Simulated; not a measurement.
Data:

Si2Ni:
```yaml
crystal:
  lattice:
    - [2.84715, 0.00000, 0.00000]
    - [-1.42357, 2.46570, 0.00000]
    - [0.00000, 0.00000, 5.29187]
  atoms:
    - { symbol: Ni, position: [0.00000, 0.00000, 0.00000] }
    - { symbol: Si, position: [0.33333, 0.66667, 0.31554] }
    - { symbol: Si, position: [0.66667, 0.33333, 0.68446] }
```

This is the PBEsol-relaxed structure.

Task: All from plane-wave PAW PBEsol, unless another level is named. Estimate the highest zone-centre frequency.

Result: 423 cm⁻¹.

Task: Next, the bulk modulus (Birch–Murnaghan fit)?

Result: 137 GPa.

Space group P-3m1. The start of the workflow was typed in or built on a structure type; neither database checked (COD, Materials Project) lists it. It is not the phase usual at ambient conditions (space group No. 225). Symmetry was held in the PBEsol relaxation; whether a distortion lowers the energy is not shown. The workflow began spin-polarised and lost its moments. The volume moved by -27 % from the start of the relaxation. As this level gives no gap, phonon frequencies hold no LO–TO term and depend on the k-mesh and smearing (Fermi–Dirac, 0.1 eV here).

Potentials: the earlier of the program's two PAW sets. The files were generated under PBE; for other functionals the program regenerates the frozen cores, and for LDA and PBEsol the local potential too.
